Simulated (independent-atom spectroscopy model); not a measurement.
**Ion backscattering of Mg₁₅Co**

Material: Mg₁₅Co, density 2.056 g/cm³ (from a DFT-relaxed cell). Calculated for a thin film: kinematic factor at the mean atomic weight, Rutherford cross section in the laboratory frame with L'Ecuyer screening, area = atoms × cross section. Energy loss, isotope splitting and nuclear resonances are left out, resolution is ideal, and atoms about as light as the ion give no peak.

Input settings:

```yaml
task: "rbs"
elements: ["Mg", "Co"]
counts: [15, 1]
density: 2.056   # g/cm^3
ion: "He"
ion_energy: 2.0   # MeV
scattering_angle: 120   # deg
```

Conditions: 2 MeV ⁴He ions, scattering angle 120°.

```tsv
energy (keV)	assignment	relative intensity	kinematic factor	cross section (b/sr)
1214	Mg	100.0	0.6070	0.321
1631	Co	34.5	0.8154	1.66
```

**Question.** How do the shares of the listed intensity compare with the atomic fractions?

**Answer.** Mg: 74.3 % of the intensity, 93.8 % of the atoms; Co: 25.7 % of the intensity, 6.2 % of the atoms. The Rutherford cross section grows roughly as Z².
